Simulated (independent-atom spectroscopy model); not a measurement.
Model calculation of the angle-resolved photoelectron peak ratio of a uniform film on a substrate, with effective attenuation lengths from TPP-2M inelastic mean free paths (nominal band gaps) corrected for elastic scattering by the single-scattering albedo, Dirac-Hartree-Slater cross sections, magic-angle geometry in the dipole approximation. Angles are from the surface normal. Film CaF₂ (2.91 g/cm³) on Si (2.33 g/cm³), photon energy 1486.7 eV, peaks F 1s (film) and Si 2s (substrate).

Attenuation lengths: 2.16 nm for the film peak in the film, 3.36 nm for the substrate peak in the film and 2.75 nm in the substrate.

**Question.** The model is R = R∞·[1 − exp(−d/(L_f cos θ))]/exp(−d/(L_s cos θ)), with L_f and L_s the lengths of the film and substrate peaks in the film, and R∞ = 3.271 the ratio of the two bulk signals. How thick is the film?

```
emission angle (°)  film/substrate ratio
                 0                  2.75
                10                  2.80
                20                  2.96
                30                  3.26
                40                  3.77
                45                  4.16
                50                  4.69
                55                  5.44
```

**Answer.** d = 1.6 nm. At normal emission 1 − exp(−d/L_f) = 0.523 and exp(−d/L_s) = 0.621, which gives R ≈ 2.75.
